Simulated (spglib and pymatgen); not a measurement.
## F$_{2}$: a form to analyse

Given:

```yaml
crystal:
  lattice:
    - [2.55632, -1.58403, 0.00000]
    - [2.55632, 1.58403, 0.00000]
    - [-0.56211, 0.00000, 6.59771]
  atoms:
    - { symbol: F, position: [0.59583, 0.91533, 0.59796] }
    - { symbol: F, position: [0.40417, 0.08467, 0.40204] }
    - { symbol: F, position: [0.08467, 0.40417, 0.90204] }
    - { symbol: F, position: [0.91533, 0.59583, 0.09796] }
```

Task: What is the symmetry of this crystal? Give space group, standard cell and sites.

Result: Monoclinic, point group 2/m, Pearson symbol mS8; the primitive cell holds 4 atoms. Sites, in one of the equivalent choices of origin:

Space group C2/c (No. 15); a = 5.113 Å, b = 3.168 Å, c = 6.622 Å, α = γ = 90.00°, β = 94.87°

| atom | site | symmetry | x | y | z |
|---|---|---|---|---|---|
| F | 8f | 1 | 0.2556 | 0.3403 | 0.0980 |

The structure is the DFT-relaxed one (GGA, GGA+U or r2SCAN) of Materials Project entry mp-561203. Analysis: spglib and pymatgen, 0.01 Å.
